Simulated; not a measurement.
BaGaHO$_{2}$:
```cif
data_HBaGaO2
_chemical_formula_sum 'Ba1 Ga1 O2 H1'
_space_group_name_H-M_alt 'P 1'
_space_group_IT_number 1
_cell_length_a 3.97577
_cell_length_b 3.97577
_cell_length_c 3.84706
_cell_angle_alpha 90.000
_cell_angle_beta 90.000
_cell_angle_gamma 90.000
loop_
_space_group_symop_operation_xyz
  'x, y, z'
loop_
_atom_site_label
_atom_site_type_symbol
_atom_site_fract_x
_atom_site_fract_y
_atom_site_fract_z
_atom_site_occupancy
Ba1 Ba 0.50000 0.50000 0.50000 1
Ga1 Ga 0.00000 0.00000 0.00000 1
O1 O 0.50000 0.00000 0.00000 1
O2 O 0.00000 0.50000 0.00000 1
H1 H 0.00000 0.00000 0.50000 1
```

Relaxed with PBEsol.

Problem. Decompose the optical modes at the zone centre into irreducible representations, and say which are infrared and Raman allowed.

Solution. Point group 4/mmm: Γ_opt = 3A2u + B2u + 4Eu. Infrared: A2u, Eu. Raman: none.

Problem. Assign frequencies (DFPT, DFT-PBEsol with PAW potentials; without the LO–TO term).

Solution. A2u 37i, Eu 154, A2u 163, B2u 225, Eu 260, Eu 446, Eu 872, A2u 942 cm⁻¹.

Subscripts of B labels follow the axes of the standard setting.

Space group P4/mmm. The start of the workflow was typed in or built on a structure type; neither database checked (COD, Materials Project) lists it. Whether it is the stable phase at ambient conditions was not checked. Symmetry was held in the PBEsol relaxation; phonons show weakly imaginary modes. Spin–orbit coupling is left out wherever it is not named.

Potentials: the earlier of the program's two PAW sets. The files were generated under PBE; for other functionals the program regenerates the frozen cores, and for LDA and PBEsol the local potential too.
